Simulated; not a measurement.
RaSi₂ (fluorite structure)

Method: PBEsol, scalar-relativistic; no spin polarisation; PAW, 600 eV, 8×8×8 k-mesh, Gaussian smearing of 0.05 eV; PAW files: the program's generated set soft_2.

```
Ra Si
1.0
     0.00000    3.67599    3.67599
     3.67599    0.00000    3.67599
     3.67599    3.67599    0.00000
Ra Si
1 2
Cartesian
  0.0000 0.0000 0.0000
  1.8380 1.8380 1.8380
  5.5140 5.5140 5.5140
```

This is a trial structure made by placing the elements on a prototype's sites, so it needn't be the stable form.

**Question.** Which orbitals carry the states at the Fermi level, and how many states are there?

**Answer.** Within 0.1 eV of it: Si 3p 91 % (shares among the projected shells). The density of states at the Fermi level is about 1.3 states/eV per cell, averaged over 0.3 eV.

Density of states (tetrahedra, averaged over 0.3 eV; states/eV per cell of 3 atoms; energy in eV from the Fermi level; projections on Löwdin-orthogonalised atomic orbitals, summed over sites):

```
    E  total  Si 3p  Si 3s  Ra 6p  Ra 7s  Ra 6s
-7.60   0.18   0.00   0.10   0.01   0.06   0.00
-7.30   0.34   0.01   0.19   0.03   0.10   0.01
-7.00   0.78   0.04   0.48   0.07   0.18   0.01
-6.70   1.42   0.08   0.95   0.11   0.26   0.01
-6.40   1.97   0.08   1.50   0.16   0.20   0.01
-6.10   2.30   0.05   1.96   0.16   0.08   0.00
-5.80   4.47   0.12   3.78   0.46   0.06   0.00
-5.50   1.78   0.05   1.50   0.21   0.01   0.00
-5.20   0.06   0.00   0.06   0.00   0.00   0.00
-4.90   0.00   0.00   0.00   0.00   0.00   0.00
-4.60   0.00   0.00   0.00   0.00   0.00   0.00
-4.30   0.00   0.00   0.00   0.00   0.00   0.00
-4.00   0.00   0.00   0.00   0.00   0.00   0.00
-3.70   0.00   0.00   0.00   0.00   0.00   0.00
-3.40   0.00   0.00   0.00   0.00   0.00   0.00
-3.10   0.00   0.00   0.00   0.00   0.00   0.00
-2.80   0.02   0.01   0.00   0.00   0.00   0.00
-2.50   0.37   0.30   0.01   0.00   0.04   0.01
-2.20   0.70   0.57   0.02   0.01   0.06   0.02
-1.90   0.98   0.80   0.04   0.02   0.07   0.02
-1.60   2.32   2.03   0.05   0.06   0.05   0.02
-1.30   4.76   4.23   0.05   0.17   0.03   0.01
-1.00   3.94   3.43   0.08   0.13   0.06   0.02
-0.70   2.78   2.37   0.09   0.10   0.04   0.02
-0.40   2.82   2.40   0.10   0.11   0.04   0.02
-0.10   1.52   1.28   0.07   0.06   0.02   0.01
 0.20   1.85   1.56   0.07   0.06   0.01   0.00
 0.50   2.70   2.30   0.07   0.09   0.01   0.00
 0.80   2.63   2.23   0.06   0.07   0.01   0.00
 1.10   2.19   1.86   0.06   0.05   0.01   0.00
 1.40   2.95   2.51   0.06   0.06   0.02   0.00
 1.70   3.72   3.19   0.05   0.07   0.02   0.00
 2.00   2.94   2.62   0.02   0.05   0.01   0.00
 2.30   0.75   0.70   0.00   0.00   0.00   0.00
 2.60   0.05   0.05   0.00   0.00   0.00   0.00
 2.90   0.15   0.00   0.00   0.00   0.02   0.00
 3.20   0.46   0.02   0.00   0.00   0.03   0.00
 3.50   1.44   0.07   0.01   0.00   0.04   0.00
 3.80   3.31   0.15   0.01   0.01   0.05   0.00
 4.10   2.60   0.12   0.01   0.01   0.03   0.00
 4.40   2.87   0.14   0.01   0.01   0.04   0.00
 4.70   2.09   0.07   0.01   0.01   0.04   0.00
 5.00   2.43   0.11   0.03   0.01   0.10   0.00
 5.30   1.50   0.04   0.03   0.00   0.09   0.00
 5.60   2.29   0.07   0.03   0.00   0.09   0.00
 5.90   2.85   0.10   0.02   0.00   0.05   0.00
```

Spin–orbit coupling, which matters for such heavy elements, is left out.

Timing: a run of the PBEsol single point behind this (3 atoms in its input) took 7.2 s of wall time on 4 threads of Arm Neoverse V1. Command: `dft run input.yaml --threads 4 --pin off --max-ram 4096MiB --backend cpu --events-out ev --progress --plain --runs-dir out`. The host was shared with other jobs. The program was a development build.
